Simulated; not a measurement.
Total density of states per atom from r²SCAN+D4 in a plane-wave PAW code, in 0.25 eV bins, energy from the Fermi level:

```
E (eV)  states/eV/atom
------  --------------
-7.85             0.00
-7.60             0.00
-7.35             0.00
-7.10             0.10
-6.85             0.27
-6.60             0.44
-6.35             0.74
-6.10             0.17
-5.85             0.32
-5.60             0.55
-5.35             0.81
-5.10             1.53
-4.85             0.24
-4.60             0.50
-4.35             0.62
-4.10             0.42
-3.85             0.29
-3.60             0.35
-3.35             0.46
-3.10             1.08
-2.85             0.62
-2.60             1.34
-2.35             0.44
-2.10             0.34
-1.85             0.43
-1.60             0.44
-1.35             0.33
-1.10             0.32
-0.85             0.40
-0.60             0.70
-0.35             0.63
-0.10             0.40
0.15              0.36
0.40              0.20
0.65              0.12
0.90              0.18
1.15              0.41
1.40              0.38
1.65              0.48
1.90              0.40
2.15              0.58
2.40              0.52
2.65              0.97
2.90              0.48
3.15              0.70
3.40              0.68
3.65              0.95
3.90              1.01
4.15              0.97
4.40              1.18
```

Q: Which compound is it?
A. Mo2CTe2, M2XT2 MXene (fcc sites)-type layer
B. Zr2F2N, M2XT2 MXene (fcc sites)-type layer
C. Y2NS2, M2XT2 MXene (fcc sites)-type layer
D. Hf2NTe2, M2XT2 MXene (fcc sites)-type layer

A: D, Hf2NTe2, M2XT2 MXene (fcc sites)-type layer

Space group P-3m1 (M2XT2 MXene (fcc sites)-type). The layer was typed in or built on a layer type; whether it exists free-standing was not checked. Symmetry was held in the r²SCAN+D4 relaxation; whether a distortion lowers the energy is not shown. The workflow began spin-polarised and lost its moments. Scalar-relativistic: spin–orbit coupling is off unless named, which matters more the heavier the elements.

Potentials: the later of the program's two PAW sets.
